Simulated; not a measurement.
Mn₃Pt:
```
Mn3Pt
1.0
    5.15334     0.00000     0.00000
   -2.57667     4.46292     0.00000
    0.00000     0.00000     3.99903
Mn Pt
6 2
Direct
  0.15159   0.30318   0.25000
  0.84841   0.69682   0.75000
  0.84841   0.15159   0.75000
  0.15159   0.84841   0.25000
  0.69682   0.84841   0.25000
  0.30318   0.15159   0.75000
  0.33333   0.66667   0.75000
  0.66667   0.33333   0.25000
```

Relaxed with PBEsol without spin polarisation, which makes the cell too small for manganese with moments. Special points in fractions of this cell's reciprocal vectors: Γ (0.000, 0.000, 0.000); M (0.500, 0.000, 0.000); K (0.333, 0.333, 0.000); A (0.000, 0.000, 0.500); L (0.500, 0.000, 0.500); H (0.333, 0.333, 0.500).

Task: List the band energies nearest the Fermi level at these points for plane-wave PAW PBEsol.

Result: In eV from the Fermi level; about four levels below and three above (degenerate sets whole), none deeper than 8.9 eV; points with the same levels are listed once.

```csv
k,below,above
Γ,-0.94 -0.94 -0.89 -0.85 -0.85,0.50 0.96 0.96
M,-0.40 -0.27 -0.26 -0.16,0.18 0.27 0.27
K,-0.67 -0.67 -0.46 -0.46,0.07 0.07 0.51 0.51
A,-0.24 -0.24 -0.18 -0.18,0.19 0.19 0.19 0.19
L,-1.04 -1.04 -0.13 -0.13,0.58 0.58 0.75 0.75
H,-1.05 -1.05 -0.11 -0.11,0.81 0.81 0.87 0.87
```

Space group P6_3/mmc. The first step of the workflow began from a Materials Project structure, measured or hypothetical; the Crystallography Open Database copy checked does not list it. COD files the formula under space group No. 221. Whether it is the stable phase at ambient conditions was not checked. Symmetry was held in the PBEsol relaxation; its stability against distortions is not shown here. The run is not spin-polarised, though manganese carries moments in Mn₃Pt (the cubic phase is an antiferromagnet): these are levels of a non-magnetic model state, and magnetic order would change them strongly. Spin–orbit coupling is left out wherever it is not named.

Potentials: the later of the program's two PAW sets.
